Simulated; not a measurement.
## Si, first-principles data

Si:
```
CELL_PARAMETERS angstrom
      3.82521     0.00000     0.00000
     -1.91261     3.31273     0.00000
      0.00000     0.00000     6.32354
ATOMIC_POSITIONS crystal
  Si 0.33333 0.66667 0.06298
  Si 0.66667 0.33333 0.93702
  Si 0.66667 0.33333 0.56298
  Si 0.33333 0.66667 0.43702
```

Space group P6_3/mmc (No. 194); conventional cell a = b = 3.8252 Å, c = 6.3235 Å, α = β = 90.00°, γ = 120.00°.

Method: the unnamed program at the PBEsol level (PAW). Geometry: relaxed at this level of theory. Other levels are named where they apply.

### Cell and energy

Volume per atom: 20.03 Å³
Density: 2.33 g/cm³

### Electronic structure

- Band gap = 0.30 eV (indirect)
- Valence-band maximum = at Γ
- Conduction-band minimum = at M (3 equivalent valleys)
- Smallest direct gap on the standard path = 0.97 eV
- Electron effective mass = 0.11, 1.1, 1.1 mₑ (principal values)
- Hole effective mass, band 1 of 2 at the edge = 0.57 along x, 0.56 along z (mₑ)
- Hole effective mass, band 2 of 2 at the edge = 0.13 along x, 0.56 along z (mₑ)
- HSE06 gap on the PBEsol cell = 0.96 eV

### Mechanics

Bulk modulus (Birch–Murnaghan fit): 93.7 GPa
Pressure derivative B′: 4.2
Elastic constants (relaxed ions, GPa): C11 = 186, C12 = 54.2, C13 = 38.9, C33 = 211, C44 = 47.1
Mechanical stability: stable (all eigenvalues of C positive)
Hill bulk and shear moduli: 94.0 and 60.5 GPa
Young's modulus: 149 GPa
Poisson's ratio: 0.24
Debye temperature from the elastic constants: 619 K

### Dielectric response

Electronic dielectric constant ε∞ (DFPT): 13.0 (xx = yy), 14.1 (zz)

### Phonons

* **Highest zone-centre frequency**: 503 cm⁻¹
* **Zone-centre stability**: no imaginary mode at Γ
* **Dynamical stability on the path**: stable (no imaginary branch)
* **Zero-point energy**: 60.4 meV/atom
* **Vibrational entropy at 300 K**: 20.0 J/(K·mol of atoms)

The workflow started from a Materials Project entry (that database holds measured and hypothetical structures alike); the Crystallography Open Database copy checked does not list it. It is not the phase usual at ambient conditions (space group No. 227). The cell was relaxed with PBEsol under the symmetry of its start.

Potentials: the earlier of the program's two PAW sets. The files were generated under PBE; for other functionals the program regenerates the frozen cores, and for LDA and PBEsol the local potential too.
